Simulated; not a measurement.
Os:
```
CELL_PARAMETERS angstrom
      0.00000     2.75054     2.75054
      2.75054     0.00000     2.75054
      2.75054     2.75054     0.00000
ATOMIC_POSITIONS crystal
  Os 0.00000 0.00000 0.00000
  Os 0.25000 0.25000 0.25000
```

Relaxed with PBEsol. Special points in fractions of this cell's reciprocal vectors: Γ (0.000, 0.000, 0.000); X (0.500, 0.000, 0.500); U (0.625, 0.250, 0.625); K (0.375, 0.375, 0.750); L (0.500, 0.500, 0.500); W (0.500, 0.250, 0.750).

Task: List the band energies nearest the Fermi level at these points for DFT-PBEsol with spin–orbit coupling with PAW potentials.

Result: In eV from the Fermi level; about four levels below and three above (degenerate sets whole), none deeper than 8.9 eV; points with the same levels are listed once.

```csv
k,below,above
Γ,-0.58 -0.58 -0.58 -0.58,2.68 2.68 2.68 2.68
X,-1.37 -1.37 -1.37 -1.37,2.20 2.20 2.20 2.20
U,-1.78 -1.78 -1.38 -1.38,1.68 1.68 2.43 2.43
L,-3.77 -3.77 -1.70 -1.70,0.34 0.34 0.39 0.39
W,-2.02 -2.02 -1.89 -1.89,2.50 2.50 2.59 2.59
```

Space group Fd-3m (diamond). The start of the workflow was typed in or built on a structure type; neither database checked (COD, Materials Project) lists it. It is not the phase usual at ambient conditions (space group No. 194). The PBEsol relaxation kept the symmetry of its start; of distortions, only those at the zone centre were tested. No spin polarisation was allowed.

Potentials: the earlier of the program's two PAW sets. The files were generated under PBE; for other functionals the program regenerates the frozen cores, and for LDA and PBEsol the local potential too.
